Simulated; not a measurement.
**Y3Ge and its competing phases**

Level of theory: DFT PBE, scalar-relativistic, plane waves, PAW. All cells share a 420 eV cutoff and Γ-centred k meshes spaced at most about 0.3 Å⁻¹ (about 0.25 or finer for metals, 2π included). No spin polarisation.

The zero of energy is the elements' standard structures at the same level; no fitted shifts are applied.

All energies are static (0 K, no zero-point motion).

The competitors are the elements and 7 reference phases of this chemical system (from databases or known types: Y3Ge4, Y3Ge5, Y5Ge3, Y5Ge4, YGe, YGe2, YGe3), relaxed at the same level; other known phases may be missing.

The candidate was reached from: Cu3Au (L1_2) type (Pm-3m).

```cif
data_structure
_symmetry_space_group_name_H-M 'P 1'
_symmetry_Int_Tables_number 1
_cell_length_a 4.6947
_cell_length_b 4.6947
_cell_length_c 4.6947
_cell_angle_alpha 90.000
_cell_angle_beta 90.000
_cell_angle_gamma 90.000
_cell_volume 103.47
loop_
_atom_site_label
_atom_site_type_symbol
_atom_site_fract_x
_atom_site_fract_y
_atom_site_fract_z
_atom_site_occupancy
Y1 Y 0.00000 0.50000 0.50000 1
Y2 Y 0.50000 0.00000 0.50000 1
Y3 Y 0.50000 0.50000 0.00000 1
Ge1 Ge 0.00000 0.00000 0.00000 1
```

**Question.** Where does it stand against these competitors?

**Answer.** Not stable. Its formation energy is -0.310 eV/atom. The lowest competing mixture at this composition is this:

```tsv
phase	space group	source	share of atoms	ΔE_f (eV/atom)
Y	-	element	0.3333	0.000
Y5Ge3	P6_3/mcm (No. 193)	Materials Project	0.6667	-0.843
```

The mixture lies at -0.562 eV/atom, and the candidate lies 0.25 eV/atom above it. The candidate matches no cell in the subsets of the Crystallography Open Database and the Materials Project at hand. The margin is far too high for a likely synthesis. It has the Cu3Au (L1_2) type.
